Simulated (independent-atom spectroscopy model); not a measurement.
# Ion backscattering of Sr₃V₂O₈

Material: Sr₃V₂O₈, density 4.463 g/cm³ (from a cell in the Crystallography Open Database). Calculated for a thin film: kinematic factor at the mean atomic weight, Rutherford cross section in the laboratory frame with L'Ecuyer screening, area = atoms × cross section. Energy loss, isotope splitting and nuclear resonances are left out, resolution is ideal, and atoms about as light as the ion give no peak.

Input settings:

```yaml
task: "rbs"
elements: ["Sr", "V", "O"]
counts: [3, 2, 8]
density: 4.463   # g/cm^3
ion: "He"
ion_energy: 1.0   # MeV
scattering_angle: 170   # deg
```

Conditions: 1 MeV ⁴He ions, scattering angle 170°.

```tsv
energy (keV)	assignment	relative intensity	kinematic factor	cross section (b/sr)
362	O	10.6	0.3625	0.296
732	V	24.4	0.7316	2.73
834	Sr	100.0	0.8340	7.47
```

Q: How do the shares of the listed intensity compare with the atomic fractions?

A: Sr: 74.1 % of the intensity, 23.1 % of the atoms; V: 18.1 % of the intensity, 15.4 % of the atoms; O: 7.8 % of the intensity, 61.5 % of the atoms. The Rutherford cross section grows roughly as Z².
